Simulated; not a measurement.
BaS:
```
CELL_PARAMETERS angstrom
      5.25607     0.00000     0.00000
     -2.62804     4.55189     0.00000
      0.00000     0.00000    33.00000
ATOMIC_POSITIONS crystal
  Ba 0.33333 0.66667 0.45264
  S  0.66667 0.33333 0.45431
  S  0.33333 0.66667 0.54569
  Ba 0.66667 0.33333 0.54736
```
The layer is periodic in x and y and isolated along z.

Relaxed with r²SCAN+D4. Special points in fractions of this cell's reciprocal vectors: Γ (0.000, 0.000, 0.000); M (0.500, 0.000, 0.000); K (0.333, 0.333, 0.000).

Problem. List the band energies nearest the valence-band maximum at these points for the unnamed program at the r²SCAN+D4 level (PAW).

Solution. In eV from the valence-band maximum; about four levels below and three above (degenerate sets whole), none deeper than 8.9 eV; … stands for higher levels left out; points with the same levels are listed once.

```
k                    below           above
-  -----------------------  --------------
Γ  -0.80 -0.80 -0.49 -0.43  3.24 3.90 4.18
M  -0.51 -0.49 -0.28 -0.17          4.08 …
K   -0.51 -0.51 -0.25 0.00  3.48 3.70 4.27
```

Space group P-3m1. The layer was typed in or built on a layer type; whether it exists free-standing was not checked. Symmetry was held in the r²SCAN+D4 relaxation; whether a distortion lowers the energy is not shown. Spin–orbit coupling is left out wherever it is not named.

Potentials: the later of the program's two PAW sets.
